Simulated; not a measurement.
The relaxed structure here is a generated cell of MoRu: the first start was made by placing the elements on the sites of a structure type, and the end was not matched to a known phase here, so it may be hypothetical.

The end point of a relaxation of MoRu. Space group Pmn2₁ (No. 31). Method: PBEsol (plane waves to 420 eV, PAW, scalar-relativistic).

Space group Pmn2₁ (No. 31); a = 2.736 Å, b = 4.740 Å, c = 8.852 Å, α = 90.00°, β = 90.00°, γ = 90.00°

```
atom  site  symmetry       x       y       z
----  ----  --------  ------  ------  ------
Mo      2a       m..  0.5000  0.2648  0.3692
Mo      2a       m..  0.0000  0.0789  0.6341
Ru      2a       m..  0.0000  0.4189  0.1248
Ru      2a       m..  0.0000  0.7493  0.3858
```

```yaml
volume_per_atom: 14.35 Å³
density: 11.40 g/cm³
band_gap: zero (metallic)
Density of states at the Fermi level: about 0.70 states/eV/atom (0.05 eV Fermi–Dirac broadening, 17×10×6 k-mesh)
shortest_distances: Ru–Ru 2.64 Å; Mo–Mo 2.64 Å; Mo–Ru 2.66 Å
k-mesh: 17×10×6
```

Band energies at high-symmetry points (eV from the Fermi level; labels of this space group; no spin-orbit coupling), from −5 eV up to 1.5 eV:

```
point                                                                                                                                                                                               energies
-----  -----------------------------------------------------------------------------------------------------------------------------------------------------------------------------------------------------
Γ                                                     -4.62 -4.28 -3.69 -3.58 -2.67 -2.34 -2.20 -2.11 -2.09 -2.07 -2.01 -1.78 -1.66 -1.52 -1.34 -1.31 -1.29 -0.92 -0.75 -0.58 -0.21 0.17 0.75 0.85 1.37 1.40
X                -4.75 -4.75 -4.70 -4.70 -4.40 -4.40 -3.96 -3.96 -3.86 -3.86 -3.28 -3.28 -3.01 -3.01 -2.75 -2.75 -2.56 -2.56 -2.13 -2.13 -1.89 -1.89 -1.45 -1.45 -0.66 -0.66 -0.62 -0.62 0.91 0.91 1.34 1.34
S                                                                                        -4.65 -4.65 -4.29 -4.29 -3.71 -3.71 -3.57 -3.57 -2.50 -2.50 -2.00 -2.00 -1.59 -1.59 -0.70 -0.70 0.05 0.05 0.06 0.06
Y            -4.93 -4.73 -4.58 -4.54 -4.12 -3.73 -3.41 -3.25 -3.10 -2.94 -2.84 -2.84 -2.67 -2.06 -1.97 -1.94 -1.84 -1.71 -1.39 -1.32 -1.25 -1.06 -0.85 -0.58 -0.44 -0.39 -0.36 0.07 0.22 0.50 0.70 0.84 1.05
Z                                                        -4.82 -4.82 -2.61 -2.61 -2.08 -2.08 -2.08 -2.08 -1.83 -1.83 -1.67 -1.67 -1.47 -1.47 -1.36 -1.36 -0.42 -0.42 0.19 0.19 0.42 0.42 0.48 0.48 0.79 0.79
U      -4.80 -4.80 -4.56 -4.56 -4.48 -4.48 -3.97 -3.97 -3.72 -3.72 -3.59 -3.59 -3.14 -3.14 -2.99 -2.99 -2.16 -2.16 -1.87 -1.87 -1.66 -1.66 -1.34 -1.34 -0.97 -0.97 -0.42 -0.42 0.41 0.41 1.18 1.18 1.50 1.50
R                                                                                          -4.91 -4.91 -4.69 -4.69 -2.73 -2.73 -2.37 -2.37 -1.63 -1.63 -1.29 -1.29 -0.47 -0.47 0.16 0.16 0.26 0.26 0.89 0.89
T        -4.73 -4.73 -4.12 -4.12 -3.78 -3.78 -3.26 -3.26 -2.76 -2.76 -2.37 -2.37 -2.07 -2.07 -1.82 -1.82 -1.69 -1.69 -1.32 -1.32 -0.97 -0.97 -0.42 -0.42 -0.40 -0.40 0.03 0.03 0.58 0.58 1.10 1.10 1.37 1.37
```

No spin polarisation in the result.

It was reached from a disturbed copy of a Pnma (No. 62) cell, against which it lies -0.27 eV/atom.
